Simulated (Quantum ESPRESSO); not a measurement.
Field gradients of HgS from PBE PAW (JTH datasets; density from pw.x of a modified build of Quantum ESPRESSO, gradients reconstructed from it by a script). The input of pw.x:

```
&CONTROL
  calculation = 'scf'
  prefix = 'x'
  pseudo_dir = './pseudo'
  outdir = './out'
  tprnfor = .true.
/
&SYSTEM
  ibrav = 0
  nat = 4
  ntyp = 2
  ecutwfc = 40
  ecutrho = 160
  occupations = 'smearing'
  smearing = 'fd'
  degauss = 0.006
  nbnd = 27
/
&ELECTRONS
  mixing_beta = 0.4
  electron_maxstep = 150
  conv_thr = 1e-10
/
ATOMIC_SPECIES
Hg 200.592 Hg.GGA_PBE-JTH.UPF
S 32.060 S.GGA_PBE-JTH.UPF
CELL_PARAMETERS angstrom
    4.196359842632     0.000000000000     0.000000000000
   -2.098179921316     3.634154227141     0.000000000000
    0.000000000000     0.000000000000     6.870250000000
ATOMIC_POSITIONS crystal
Hg     0.666667000000     0.333333000000     0.500120000000
Hg     0.333333666667     0.666666333333     0.000120000000
S      0.666667000000     0.333333000000     0.874880000000
S      0.333333666667     0.666666333333     0.374880000000
K_POINTS automatic
11 11 6 0 0 0
```
Geometry: a computed entry of the Materials Project; it was not checked against measured cells. It is HgS in P6₃mc; whether this form has been observed was not checked. Stability against distortions was not tested.

Vzz is the sum of three terms, each taken along its main axis: the smooth valence density, the ions (nucleus and frozen core) with the augmentation charges of all other spheres, and the all-electron minus smooth density in the atom's own sphere. The split hangs on the datasets.  Cores are frozen. Against all-electron runs on small test molecules, this scheme's |Vzz| missed by −3 % on S. Hg had no test against all-electron runs. Spin–orbit coupling is left out, a limit on Hg.

```tsv
site	smooth valence density	ions and other spheres	own sphere	Vzz (a.u.)
Hg (atoms 1, 2)	-0.005	0.003	…	…
S (atoms 3, 4)	-0.002	0.004	…	…
```

### Question
Complete the blanks.

### Answer

- Hg (atoms 1, 2), own sphere: 0.032
- Hg (atoms 1, 2), Vzz (a.u.): 0.031
- S (atoms 3, 4), own sphere: 0.019
- S (atoms 3, 4), Vzz (a.u.): 0.021
